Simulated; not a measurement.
The relaxed structure here is a generated cell of Os: the first start was made by placing the elements on the sites of a structure type, and the end was not matched to a known phase here, so it may be hypothetical. Known forms of Os include space group No. 194.

The end point of a relaxation of Os. Level of theory: r2SCAN (plane waves to 500 eV, PAW, scalar-relativistic).

```xyz
8
Lattice="-3.3477 3.3477 3.3477 3.3477 -3.3477 3.3477 3.3477 3.3477 -3.3477" Properties=species:S:1:pos:R:3 pbc="T T T"
Os     0.9845     0.9845     0.9845
Os    -0.9845     2.3633     0.9845
Os     2.3633     0.9845    -0.9845
Os     0.9845    -0.9845     2.3633
Os     2.3633     2.3633     2.3633
Os     0.9845     4.3322    -0.9845
Os     4.3322    -0.9845     0.9845
Os    -0.9845     0.9845     4.3322
```

Find the space group and the Wyckoff positions (tolerance 0.01 Å).

Space group Ia-3 (No. 206); a = 6.6955 Å, b = 6.6955 Å, c = 6.6955 Å, α = 90.00°, β = 90.00°, γ = 90.00°

```
atom  site  symmetry       x       y       z
----  ----  --------  ------  ------  ------
Os     16c       .3.  0.1470  0.1470  0.1470
```

This is the AFLOW prototype A_cI16_206_c (as in Si).

Give the shortest distances between elements (the closest pairs, up to four, under 3.6 Å).

Os–Os 2.39 Å.

The volume per atom is 18.76 Å³ and the band gap is zero (metallic). The density of states at the Fermi level is about 0.94 states/eV/atom (0.05 eV Fermi–Dirac broadening, 10×10×10 k-mesh).

No spin polarisation in the result.

The run could not lose the symmetry of its start, so the end can be a saddle point.
